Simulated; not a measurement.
Ag (A15 (β-W type), space group No. 223) at seven volumes, DFT-r²SCAN with PAW potentials, scaled uniformly. One row is withheld.

```json
[
 {"V (Å³/atom)": "16.234", "P (GPa)": "11.83"},
 {"V (Å³/atom)": "16.769", "P (GPa)": "7.08"},
 {"V (Å³/atom)": "17.304", "P (GPa)": "3.19"},
 {"V (Å³/atom)": "17.839", "P (GPa)": "0.00"},
 {"V (Å³/atom)": "18.375", "P (GPa)": "-2.61"},
 {"V (Å³/atom)": "18.910", "P (GPa)": "?"},
 {"V (Å³/atom)": "19.445", "P (GPa)": "-6.48"}
]
```

Question: Fit the shown pressures and predict the withheld one.

Answer: Third-order Birch–Murnaghan: P = (3/2)B₀(x^(7/2) − x^(5/2))[1 + (3/4)(B′ − 4)(x − 1)] with x = (V₀/V)^(2/3). Least squares on the six rows gives V₀ = 17.839 Å³/atom, B₀ = 96.04 GPa, B′ = 5.68. At V = 18.910, x = 0.9619 and P = -4.74 GPa. The run itself gave -4.74 GPa.

Space group Pm-3n (A15 (β-W type)). The start of the workflow was typed in or built on a structure type; neither database checked (COD, Materials Project) lists it. It is not the phase usual at ambient conditions (space group No. 225). Symmetry was held in the r²SCAN relaxation. At this level the phase is mechanically unstable. The run is not spin-polarised.

Potentials: the later of the program's two PAW sets.
